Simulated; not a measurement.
**Data sheet: GdAl₂Si₂ (DFT)**

GdAl$_{2}$Si$_{2}$:
```
GdAl2Si2
1.0
    4.18151     0.00000     0.00000
   -2.09075     3.62129     0.00000
    0.00000     0.00000     6.68410
Gd Al Si
1 2 2
Direct
  0.00000   0.00000   0.00000
  0.66667   0.33333   0.35924
  0.33333   0.66667   0.64076
  0.66667   0.33333   0.73712
  0.33333   0.66667   0.26288
```
The run is spin-polarised; directions of the spins, atom by atom: ↑ 0 0 0 0.

Space group P-3m1 (No. 164); conventional cell a = b = 4.182 Å, c = 6.684 Å, α = β = 90.00°, γ = 120.00°.

Method: DFT-r²SCAN with PAW potentials. Structure relaxed to zero pressure with the same functional. Other levels are named where they apply.

**Cell and energy**

```json
{
 "volume_per_atom": "20.24 Å³",
 "density": "4.39 g/cm³",
 "Formation energy from the elements (no fitted shifts)": "-0.41 eV/atom"
}
```

**Electronic structure**

```json
{
  "electronic_character": "metallic (no gap)",
  "Density of states at the Fermi level": "0.37 states/eV per atom (mean over ±0.08 eV)"
}
```

**Magnetism**

```json
{
  "magnetic_order": "ferromagnetic",
  "net_moment": "1.44 μB per atom"
}
```

The first step of the workflow began from a Materials Project structure, measured or hypothetical; the Crystallography Open Database files this formula in space group No. 164, but the cells were not matched. Its standing as an ambient phase is unchecked. The cell was relaxed with r²SCAN under the symmetry of its start; its stability against distortions is not shown here. The final state is ferromagnetic, chosen from 4 collinear starts compared on coarse meshes (ties went to the first, and starts can fall back to one state), not a proven ground state. Caveat: open 4f shells can settle in a state that is not the lowest. Other orbital occupations within this spin state were not tried. No Hubbard U is applied. Point labels and valley counts follow the cell and symmetry of the run, lower than the named group. The references are the lowest solids computed at this level, not always the standard phases. Scalar-relativistic: spin–orbit coupling is off unless named, which matters more the heavier the elements.

Potentials: the later of the program's two PAW sets.
